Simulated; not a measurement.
An input:

Input:
```yaml
crystal:
  lattice:
    - [-2.9255, 2.9255, 5.851]
    - [2.9255, -2.9255, 5.851]
    - [2.9255, 2.9255, -5.851]
  atoms:
    - { symbol: Sn, position: [0.5, 0.5, 0.0] }
    - { symbol: Sn, position: [0.25, 0.75, 0.5] }
    - { symbol: As, position: [0.375, 0.362, 0.487] }
    - { symbol: As, position: [0.638, 0.125, 0.013] }
    - { symbol: As, position: [0.875, 0.888, 0.513] }
    - { symbol: As, position: [0.112, 0.625, 0.987] }
    - { symbol: Zn, position: [0.0, 0.0, 0.0] }
    - { symbol: Zn, position: [0.75, 0.25, 0.5] }
kpoints:
  mp_grid: { grid: [6, 6, 6] }
basis: { xc_grid: 2 }
hamiltonian:
  xc: lda
  pseudopotentials: { kind: paw }
scf:
  occupations: { method: gaussian, width: 0.05 }
relax:
  f_tol: 0.02
  max_steps: 150
  cell: {}
output: { eigenvalues: true }
```

Question: How many symmetry operations and irreducible k-points will the run report?

Answer: 8 operations, 30 of 216 k-points.

Question: With a cutoff of 420 eV, how many plane waves at Γ?

Answer: 3907.

It took roughly 4 core-minutes on shared server cores.

Space group I-42d (chalcopyrite). The workflow started from an entry of the Crystallography Open Database (COD). Whether it is the stable phase at ambient conditions was not checked. The LDA relaxation kept the symmetry of its start; its stability against distortions is not shown here. Spin–orbit coupling is left out wherever it is not named.

Potentials: the later of the program's two PAW sets.

The program is a plane-wave DFT code.
